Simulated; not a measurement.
In the unnamed program at the r²SCAN+D4 level (PAW), Te$_{2}$W in the hexagonal phase (P6_3/mmc; Te on 4f, W on 2d) relaxes to a = 3.544 Å, c = 14.291 Å. Te has 3 nearest neighbours from 2.72 Å (trigonal pyramidal); W has 6 nearest neighbours from 2.72 Å (trigonal prismatic). Against the elements it lies at -0.090 eV/atom, with no fitted shifts.

It is gapped at this level: 1.00 eV (indirect). The valence maximum lies at K and the conduction minimum on the K–Γ line, 42 % of the way from K (6 equivalent valleys). HSE06 on the same cell gives 1.27 eV. Gap from r²SCAN+D4 with spin–orbit coupling: 0.80 eV. The electron mass is 0.35, 0.46, 0.59 mₑ (principal values). The hole mass is 0.37, 0.37, 0.98 mₑ (principal values).

Without the LO–TO term the highest mode at Γ lies at 247 cm⁻¹. Bader charges are Te -0.37, W +0.73 e.

The first step of the workflow began from a Materials Project structure, measured or hypothetical; the Crystallography Open Database copy checked does not list it. COD files the formula under space group No. 31. Whether it is the stable phase at ambient conditions was not checked. The r²SCAN+D4 relaxation kept the symmetry of its start; whether a distortion lowers the energy is not shown. No spin polarisation was allowed. The references are the lowest solids computed at this level, not always the standard phases. Spin–orbit coupling is left out wherever it is not named.

Potentials: the later of the program's two PAW sets.
